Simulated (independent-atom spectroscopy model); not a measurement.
**X-ray reflectivity of BaTiO₃ / CoSi₂ / Si**

Simulated: specular X-ray reflectivity by Parratt recursion with Névot-Croce roughness and Henke factors; no beam divergence or background; θ is the grazing angle of incidence, not 2θ. Photon energy 8047.8 eV; layers from the top.

```
 layer  density (g/cm³)  thickness (nm)  roughness of its top (nm)
BaTiO₃             5.48            2.65                       0.32
 CoSi₂             4.79              50                       0.67
    Si             2.33       substrate                       0.31
```

```tsv
θ (°)	log₁₀ R
0.07	-0.02
0.09	-0.03
0.11	-0.03
0.13	-0.04
0.15	-0.05
0.17	-0.06
0.19	-0.07
0.21	-0.08
0.23	-0.09
0.25	-0.11
0.27	-0.15
0.29	-0.21
0.31	-0.44
0.33	-0.67
0.35	-1.04
0.37	-1.00
0.39	-1.39
0.41	-1.35
0.43	-1.38
0.45	-1.81
0.47	-1.66
0.49	-1.63
0.51	-2.03
0.53	-2.03
0.55	-1.83
0.57	-2.07
0.59	-2.43
0.61	-2.13
0.63	-2.10
0.65	-2.48
0.67	-2.58
0.69	-2.29
0.71	-2.37
0.73	-2.80
0.75	-2.71
0.77	-2.46
0.79	-2.61
0.81	-3.04
0.83	-2.85
0.85	-2.64
0.87	-2.82
0.89	-3.25
0.91	-3.00
0.93	-2.81
0.95	-3.01
0.97	-3.44
0.99	-3.16
1.01	-2.97
1.03	-3.17
1.05	-3.61
1.07	-3.33
1.09	-3.13
1.11	-3.32
1.13	-3.78
1.15	-3.50
1.17	-3.28
1.19	-3.45
1.21	-3.93
1.23	-3.68
1.25	-3.42
```

The reflectivity stays below one half from 0.31° on. Away from its ends the grid shows 13 minima deeper than 0.02 in log₁₀ R, and log₁₀ R is -3.4 at 1.25°.
